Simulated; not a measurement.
## Notes on a calculation: ThP in the CrB-type structure

Computed with an electronic-structure code (plane waves, PAW, 420 eV cutoff): PBEsol, scalar-relativistic, no spin polarisation, Γ-centred 8×8×8 mesh, 0.05 eV Gaussian smearing. The datasets are the program's generated set soft_2.

This is a trial structure; measured cells of the compound in the Crystallography Open Database are in space group Fm-3m (rock salt).

Starting cell:

```xyz
4
Lattice="1.8966 -5.5849 0.0000 1.8966 5.5849 0.0000 0.0000 0.0000 4.3328" Properties=species:S:1:pos:R:3 pbc="T T T"
Th    1.8966   -4.1519    1.0832
Th    1.8966    4.1519    3.2496
P     1.8966   -1.2693    1.0832
P     1.8966    1.2693    3.2496
```

The steps in volume:

```
run   level  k-mesh                                   kind  V (Å³/atom)  P (GPa)  E − E(final) (meV/atom)  gap on the mesh (eV)
  1  PBEsol   6×6×4  shape and atoms relaxed, volume fixed        22.95      0.3                        –                 metal
  2  PBEsol   6×6×6                             fixed cell        23.90     -7.5                        –                 metal
  3  PBEsol   6×6×6  shape and atoms relaxed, volume fixed        23.90     -3.2                        –                 metal
  4  PBEsol   6×6×6  shape and atoms relaxed, volume fixed        23.39     -1.3                        –                 metal
  5  PBEsol   6×6×6  shape and atoms relaxed, volume fixed        23.06      0.1                        –                 metal
  6  PBEsol   8×8×8  shape and atoms relaxed, volume fixed        23.06      0.1                      0.0                 metal
  7  PBEsol   8×8×8  shape and atoms relaxed, volume fixed        23.16     -0.4                      0.1                 metal
  8  PBEsol   8×8×8  shape and atoms relaxed, volume fixed        23.08      0.0                      0.0                 metal
```

Cell and atoms are those of this level's equilibrium.

The final structure (symmetry read at 0.01 Å). The structure is orthorhombic, space group Cmcm (No. 63). The conventional cell has a = 3.785 Å, b = 11.044 Å, c = 4.416 Å, α = 90.00°, β = 90.00°, γ = 90.00°. Th (site symmetry m2m) is surrounded by 7 P at 2.90 to 3.24 Å. Around P (site symmetry m2m) lie 7 Th at 2.90 to 3.24 Å and 2 P at 3.29 Å. (Shells end 15 % past the nearest neighbour.)

```json
{"atom": "Th", "site": "4c", "symmetry": "m2m", "x": "0.5000", "y": "0.6274", "z": "0.2500"}
{"atom": "P", "site": "4c", "symmetry": "m2m", "x": "0.5000", "y": "0.8897", "z": "0.2500"}
```

At the final geometry the gap, band path included, is zero (metallic). The equation of state gives B0 = 101 GPa. Against the elements' standard states, run alike and uncorrected, the formation energy is -1.31 eV/atom. The runs in the table took roughly 5 core-minutes.

**Why it comes out so.**

A formal count (Th⁴⁺, P³⁻) leaves 1 electron a formula unit beyond the anions' closed shells. It goes into the bands above the anion p states, which fits the metal found.

These numbers lack spin–orbit coupling.
